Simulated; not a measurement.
Q: WSe$_{2}$ (CdI2 type, P-3m1) is relaxed with PBE in a plane-wave PAW code. What lattice parameters of the conventional cell result?

A: a = 3.296 Å, c = 7.377 Å.

Q: Give the free coordinates with the occupied sites.

A: In one choice of origin and axes:

| atom | site | symmetry | x | y | z |
|---|---|---|---|---|---|
| W | 1a | -3m. | 0.0000 | 0.0000 | 0.0000 |
| Se | 2d | 3m. | 0.3333 | 0.6667 | 0.2333 |

Q: Is it a metal or does it have a gap at this level?

A: No gap at this level.

The cell is a constructed one: a structure type filled with these elements; the Crystallography Open Database copy checked does not list it. It is not the phase usual at ambient conditions (space group No. 194). The PBE relaxation kept the symmetry of its start; its stability against distortions is not shown here. The run is not spin-polarised. A crystal of weakly bound layers computed without a dispersion correction: the cell and the soft elastic constants depend strongly on that. Scalar-relativistic: spin–orbit coupling is off unless named, which matters more the heavier the elements.

Potentials: the later of the program's two PAW sets.
